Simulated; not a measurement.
Starting cell, hypothetical TaGe2 (fluorite):

```
CELL_PARAMETERS angstrom
      0.00000     3.11508     3.11508
      3.11508     0.00000     3.11508
      3.11508     3.11508     0.00000
ATOMIC_POSITIONS crystal
  Ta 0.00000 0.00000 0.00000
  Ge 0.25000 0.25000 0.25000
  Ge 0.75000 0.75000 0.75000
```

Scan: atom 1 (Ta, nearest neighbour Ge at 2.698 Å; its periodic images, 4.4 Å or more away, move with it) is displaced along Cartesian [110], direction (0.707, 0.707, 0.000) in Cartesian axes, by s. The other atoms stay.

All values below come from r2SCAN (plane waves to 500 eV, PAW, scalar-relativistic). k mesh 10×10×10 (Γ-centred), Fermi-Dirac smearing 0.05 eV. Energies are smeared free energies. Stress and pressure are positive under compression. With partly filled bands, energies and forces of such displacements shift with the k mesh and the smearing. Spin-orbit coupling is left out, though Ta is heavy. TaGe2 is run without spin polarisation. TaGe2 was placed on the fluorite prototype; in this space group it isn't among the measured cells at hand, so it is a hypothetical phase, unless it forms under other conditions. TaGe2 was relaxed with its symmetry unable to fall. The zero of ΔE is the undisplaced structure.

Question: Predict the ΔE (meV/cell) and P (GPa) at s (Å) = -0.540, -0.432, -0.324, -0.216, -0.108, 0.108, 0.216, 0.324.

Answer: 
```
s (Å)   ΔE (meV/cell)  P (GPa)
------  -------------  -------
-0.540           1101     12.8
-0.432            628      8.0
-0.324            327      4.3
-0.216            140      1.8
-0.108             34      0.4
0.108              34      0.4
0.216             140      1.8
0.324             327      4.3
```

(A displaced cell: forces are minus the slopes of the energy, force constants its curvatures, and phonons follow from these.)
